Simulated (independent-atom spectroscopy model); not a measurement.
CuO: electron backscattering and penetration

Material: CuO, density 6.31 g/cm³ (nominal value). Simulated by single-scattering Monte Carlo in a thick homogeneous target (6000 tracks per energy, so values carry statistical noise): Dirac partial-wave elastic cross sections of free atoms and continuous slowing down by the Joy-Luo formula, without straggling or secondary electrons. Tracks are followed down to 3 % of the beam energy or 100 eV, whichever is larger.

Beam tilt 0° from the normal.

| beam (keV) | backscatter coefficient | mean exit energy / beam energy | depth holding 99 % of tracks (nm) | median deposition depth (nm) | radius holding 90 % of exits (nm) |
| --- | --- | --- | --- | --- | --- |
| 7 | 0.25 | 0.66 | 250 | 83 | 140 |
| 20 | 0.26 | 0.66 | 1400 | 460 | 830 |
| 30 | 0.25 | 0.67 | 2800 | 920 | 1600 |

Run: 1.4 s of CPU time on 1 thread of Intel(R) Xeon(R) Processor @ 2.60GHz (shared host), peak memory 0.87 GiB.
